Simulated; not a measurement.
AlN: a form to analyse

AlN: tetragonal, a = 5.3295 Å, b = 5.3295 Å, c = 3.1219 Å, α = 90.00°, β = 90.00°, γ = 90.00°.

Task: Give the spacings of the planes (123) and (-1 -2 3) and the angle between them.

Result: d(123) = 0.954 Å, d(-1 -2 3) = 0.954 Å, angle between normals 47.2°; both lie in the zone [2 -1 0].

Task: Compute d for (0 3 -2) and (011) and their interplanar angle.

Result: d(0 3 -2) = 1.173 Å, d(011) = 2.694 Å, angle between normals 108.3°; both lie in the zone [100].

Task: Compute d for (231) and (2 -1 3) and their interplanar angle.

Result: d(231) = 1.336 Å, d(2 -1 3) = 0.954 Å, angle between normals 64.1°; both lie in the zone [5 -2 -4].

Cell and atoms are relaxed ones (PBE, not spin-polarised, no dispersion term). The cell is a decorated prototype, which may or may not be a known phase. Worked out with spglib and pymatgen to 0.01 Å.
